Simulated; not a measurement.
# Phonon dispersion of KYb$_{2}$

Level of theory: DFT PBE, scalar-relativistic, plane waves, PAW. Cutoff 420 eV, 8×8×2 k-points (Γ-centred), Gaussian smearing of 0.10 eV. No spin polarisation. Phonons by linear response, acoustic sum rule imposed.

The cell, relaxed at this level:
```yaml
crystal:
  lattice:
    - [3.93440, 0.00000, 0.00000]
    - [0.00000, 3.93440, 0.00000]
    - [0.00000, 0.00000, 17.80531]
  atoms:
    - { symbol: K, position: [0.00000, 0.50000, 0.61026] }
    - { symbol: K, position: [0.50000, 0.00000, 0.38974] }
    - { symbol: Yb, position: [0.50000, 0.00000, 0.79780] }
    - { symbol: Yb, position: [0.00000, 0.50000, 0.20220] }
    - { symbol: Yb, position: [0.00000, 0.50000, 0.93433] }
    - { symbol: Yb, position: [0.50000, 0.00000, 0.06567] }
```

The cell was found from a structure generator's guess, not taken from experiment. In a metal, frequencies and elastic constants depend on the k mesh and the smearing, soft modes and shear constants most. Some empty bands missed the eigensolver's threshold. The q mesh is coarse, so values between its points are rough. 

Force constants from linear response on a 2×2×1 q mesh.

Path: Γ–X–M–Γ–Z–R–A–Z | X–R | M–A. Only the points of the 2×2×1 mesh were computed; the rest is interpolation, which is rough on so few points. On the mesh no mode is imaginary. Distance along the path (Å⁻¹), then the branches (cm⁻¹, negative for imaginary):
```
0.000  0 0 0 29 30 30 36 36 46 46 48 58 58 70 75 75 78 89
0.200  10 13 15 29 31 32 34 44 52 55 57 57 58 69 74 77 78 87
0.399  18 18 27 28 31 35 40 42 55 59 59 60 69 75 78 83 86 88
0.599  16 22 27 31 34 38 46 46 53 55 62 62 66 71 79 80 106 107
0.798  16 16 32 32 37 37 46 46 56 56 62 62 67 67 79 79 114 114
0.998  35 35 42 42 44 44 47 47 57 57 62 62 68 68 79 79 113 113
1.198  42 42 47 47 53 53 58 58 62 62 71 71 77 77 78 78 111 111
1.397  47 47 49 49 56 56 60 60 66 66 73 73 80 80 98 98 109 109
1.597  46 46 53 53 55 55 62 62 69 69 71 71 81 81 104 104 110 110
1.879  46 47 48 48 50 57 58 60 61 68 72 74 78 79 97 98 103 103
2.162  33 34 36 43 46 47 53 60 61 62 71 74 76 78 80 82 83 84
2.444  17 17 21 31 34 36 50 53 55 55 58 59 60 66 75 76 78 86
2.726  0 0 0 29 30 30 36 36 46 46 48 58 58 70 75 75 78 89
2.770  2 2 4 28 29 29 36 36 46 46 49 58 58 69 75 75 79 89
2.814  4 4 8 25 27 27 38 38 45 45 51 58 58 66 75 75 81 88
2.859  6 6 11 22 26 26 40 40 44 44 55 58 58 63 75 75 83 87
2.903  6 6 13 21 26 26 42 42 42 42 57 58 58 60 75 75 84 87
3.102  4 12 16 25 30 36 40 41 50 51 57 61 62 64 74 75 83 86
3.302  16 21 22 28 35 38 39 42 51 55 60 67 69 72 80 82 85 88
3.502  17 22 27 32 34 38 43 45 53 60 60 62 66 70 79 80 106 107
3.701  16 16 32 32 37 37 47 47 56 56 60 60 68 68 79 79 114 114
3.901  34 34 42 42 43 43 48 48 58 58 60 60 69 69 79 79 113 113
4.100  42 42 47 47 53 53 58 58 61 61 71 71 77 77 78 78 111 111
4.300  47 47 49 49 56 56 60 60 66 66 73 73 80 80 98 98 109 109
4.500  46 46 53 53 55 55 62 62 69 69 71 71 81 81 104 104 110 110
4.782  46 47 47 48 50 57 59 60 61 68 72 74 78 79 97 98 103 103
5.064  33 34 38 43 43 46 56 57 62 66 68 75 76 79 79 82 83 84
5.347  13 18 20 35 35 37 49 50 53 54 58 62 62 66 72 75 81 85
5.629  6 6 13 21 26 26 42 42 42 42 57 58 58 60 75 75 84 87
5.651  16 16 32 32 37 37 46 46 56 56 62 62 67 67 79 79 114 114
5.695  16 16 32 32 37 37 46 46 56 56 62 62 67 67 79 79 114 114
5.739  16 16 32 32 37 37 47 47 56 56 61 61 68 68 79 79 114 114
5.783  16 16 32 32 37 37 47 47 56 56 60 60 68 68 79 79 114 114
5.805  46 46 53 53 55 55 62 62 69 69 71 71 81 81 104 104 110 110
5.849  46 46 53 53 55 55 62 62 69 69 71 71 81 81 104 104 110 110
5.894  46 46 53 53 55 55 62 62 69 69 71 71 81 81 104 104 110 110
5.938  46 46 53 53 55 55 62 62 69 69 71 71 81 81 104 104 110 110
5.982  46 46 53 53 55 55 62 62 69 69 71 71 81 81 104 104 110 110
```

Cost: the PBE phonon run behind this took 19 min of wall time on 3 threads of Arm Neoverse V1, with a peak memory of 2.9 GiB. Launch command: `dft run input.yaml --threads 3 --pin off --max-ram 7680MiB --backend cpu --events-out ev --progress --plain --runs-dir out`. The host was shared with other jobs. The program was a development build.
